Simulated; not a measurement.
According to the unnamed program at the PBE+D3(BJ) level (PAW), BN in the hexagonal phase (P6_222; B on 3d, N on 3c) relaxes to a = 2.595 Å, c = 5.799 Å. Its formation energy from the elements is -0.32 eV/atom, with no fitted shifts.

The Kohn–Sham gap is 3.71 eV (indirect). The valence maximum lies at Γ and the conduction minimum on the M–K line, 8 % of the way from M (6 equivalent valleys). Electrons at the band edge weigh 0.33, 0.60, 0.69 mₑ (principal values). The hole mass is 0.41, 2.4, 2.4 mₑ (principal values).

The bulk modulus is 3840 kbar.

The start of the workflow was typed in or built on a structure type; neither database checked (COD, Materials Project) lists it. It is not the phase usual at ambient conditions (space group No. 186, 194, 216). The cell was relaxed with PBE+D3(BJ) under the symmetry of its start; its stability against distortions is not shown here. The references are the lowest solids computed at this level, not always the standard phases (solids in place of the gases).

Potentials: the later of the program's two PAW sets.
